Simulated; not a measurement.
Values for one crystal, relaxed and computed with an electronic-structure code at the r²SCAN level (PAW); other levels are named.

- Volume per atom = 25.90 Å³
- Electronic character = metallic (no gap)
- Bulk modulus (Birch–Murnaghan fit) = 74.1 GPa
- Formation energy from the elements (no fitted shifts) = 0.066 eV/atom
- Density of states at the Fermi level = 0.45 states/eV per atom (mean over ±0.08 eV)
- Gap with spin–orbit coupling = none (metallic)
- Pressure derivative B′ = 5.0

Task: Pick the material that matches.
A) NiSb, NiAs type
B) GaSb, rock salt
C) Sb3Au, Im-3m (Sb on 6b, Au on 2a)
D) GaSb, nearly rock salt

Result: C, Sb3Au, Im-3m (Sb on 6b, Au on 2a)

The workflow started from an entry of the Crystallography Open Database (COD). Its standing as an ambient phase is unchecked. Symmetry was held in the r²SCAN relaxation; its stability against distortions is not shown here. The references are the lowest solids computed at this level, not always the standard phases. Scalar-relativistic: spin–orbit coupling is off unless named, which matters more the heavier the elements.

Potentials: the later of the program's two PAW sets.
